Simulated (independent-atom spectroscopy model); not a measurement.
Calculated: refractive index n = 1 − δ + i β from Henke atomic scattering factors, independent atoms; the tables cover 30 eV to 30 keV.

The intended calculation: Cs₂CoCu₃F₁₀, density 4.469 g/cm³, photon energy 1486.7 eV.

Problem. This was typed. What does the program do?

```yaml
formula: Cs10Co3CuF2
density: 4.469   # g/cm3
photon_energy: 1486.7   # eV
```

Solution. It runs and returns δ = 3.031e-04, β = 1.261e-04. The atom counts were typed in reverse order, Cs₁₀Co₃CuF₂ for Cs₂CoCu₃F₁₀. The sound input gives δ = 3.481e-04 and β = 1.108e-04.
